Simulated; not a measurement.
A starting guess for GaCuSe2:

```
CELL_PARAMETERS angstrom
     -2.80955     2.80955     5.51300
      2.80955    -2.80955     5.51300
      2.80955     2.80955    -5.51300
ATOMIC_POSITIONS crystal
  Cu 0.00000 0.00000 0.00000
  Cu 0.75000 0.25000 0.50000
  Ga 0.50000 0.50000 0.00000
  Ga 0.25000 0.75000 0.50000
  Se 0.37500 0.37562 0.50062
  Se 0.62438 0.12500 0.99938
  Se 0.87500 0.87438 0.49938
  Se 0.12562 0.62500 0.00062
```

What pressure and largest force component does LDA (plane waves, PAW) find here?

-3.0 GPa and 0.45 eV/Å.

Cell and atoms are relaxed under the start's symmetry. What changes?

The volume shrinks by 4.5 % and the energy changes by -16 meV/atom; space group I-42d. Structure at the end of this first relaxation, on a 6×6×6 k-mesh:
```
CELL_PARAMETERS angstrom
     -2.75431     2.75431     5.47818
      2.75431    -2.75431     5.47818
      2.75431     2.75431    -5.47818
ATOMIC_POSITIONS crystal
  Cu 0.00000 0.00000 0.00000
  Cu 0.75000 0.25000 0.50000
  Ga 0.50000 0.50000 0.00000
  Ga 0.25000 0.75000 0.50000
  Se 0.37500 0.36599 0.49099
  Se 0.63401 0.12500 0.00901
  Se 0.87500 0.88401 0.50901
  Se 0.11599 0.62500 0.99099
```

Symmetry was held in the LDA relaxation. No spin polarisation was allowed.

Potentials: the later of the program's two PAW sets.
